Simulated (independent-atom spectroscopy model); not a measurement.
Simulated ion backscattering from a thin film (Rutherford cross sections with L'Ecuyer screening, mean atomic weights, no energy loss or resonances); ideal resolution, and atoms about as light as the ion give no peak. Conditions: 2 MeV ⁷Li ions, scattering angle 170°.

**Question.** Which composition gives this spectrum?

```csv
energy (keV),relative intensity
615,1.2
1539,100.0
```

In this model the signal per atom, relative to the largest, is 0.0584 for the peak at 615, 1.00 for the peak at 1539.

A. Mg₅Pd₂
B. MgPd₅
C. Mg₂Pd
D. Mg₃Pd

**Answer.** B. Assignments: 615 Mg, 1539 Pd. Intensity over signal per atom gives Mg 1.2/0.0584 ≈ 20, Pd 100.0/1.00 ≈ 100, in the ratio 1 : 5.
